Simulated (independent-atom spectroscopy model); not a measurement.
**X-ray reflectivity of Ru / Ga₂O₃ / SiO₂**

Calculated: specular X-ray reflectivity by Parratt recursion with Névot-Croce roughness and Henke factors; no beam divergence or background; θ is the grazing angle of incidence, not 2θ. Photon energy 6930.3 eV; layers from the top.

```csv
layer,density (g/cm³),thickness (nm),roughness of its top (nm)
Ru,10.83,48.6,0.8
Ga₂O₃,5.78,3.39,0.57
SiO₂,2.2,substrate,0.78
```

```
θ (°)  log₁₀ R
 0.07    -0.01
 0.09    -0.02
 0.11    -0.02
 0.13    -0.02
 0.15    -0.03
 0.17    -0.03
 0.19    -0.03
 0.21    -0.04
 0.23    -0.04
 0.25    -0.05
 0.27    -0.05
 0.29    -0.06
 0.31    -0.07
 0.33    -0.07
 0.35    -0.08
 0.37    -0.09
 0.39    -0.10
 0.41    -0.11
 0.43    -0.13
 0.45    -0.15
 0.47    -0.18
 0.49    -0.23
 0.51    -0.33
 0.53    -0.49
 0.55    -0.69
 0.57    -0.83
 0.59    -0.98
 0.61    -1.13
 0.63    -1.17
 0.65    -1.33
 0.67    -1.47
 0.69    -1.46
 0.71    -1.55
 0.73    -1.74
 0.75    -1.79
 0.77    -1.77
 0.79    -1.86
 0.81    -2.04
 0.83    -2.10
 0.85    -2.06
 0.87    -2.09
 0.89    -2.27
 0.91    -2.42
 0.93    -2.36
 0.95    -2.30
 0.97    -2.42
 0.99    -2.68
 1.01    -2.72
 1.03    -2.54
 1.05    -2.54
 1.07    -2.79
 1.09    -3.10
 1.11    -2.89
 1.13    -2.70
 1.15    -2.81
 1.17    -3.22
 1.19    -3.40
 1.21    -3.00
 1.23    -2.89
 1.25    -3.11
```

The reflectivity stays below one half from 0.51° on. Away from its ends the grid shows 5 minima deeper than 0.02 in log₁₀ R, and log₁₀ R is -3.1 at 1.25°.
